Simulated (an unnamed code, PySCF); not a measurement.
Task: Find candidates with highest occupied level -11 to -8.4 eV (M06-2X/def2-TZVP, PySCF); atomisation energy 790 to 1000 kcal/mol (CCSD(T)/CBS(cc-pVTZ,cc-pVQZ) + [CCSDT(Q) - CCSD(T)]/cc-pVDZ + core + X2C, the unnamed code).

Result: Several could match; the one computed here: 

| substance | highest occupied level | atomisation energy | conditions |
|---|---|---|---|
| C2H3BO2 (SMILES C#CB(O)O) | -9.78 eV | 889.4 kcal/mol | gas phase, geometry PBE0-D3(BJ)/def2-SVP; electronic, to ground-state atoms. No spin-orbit coupling |

Stability and synthesis are not judged here.
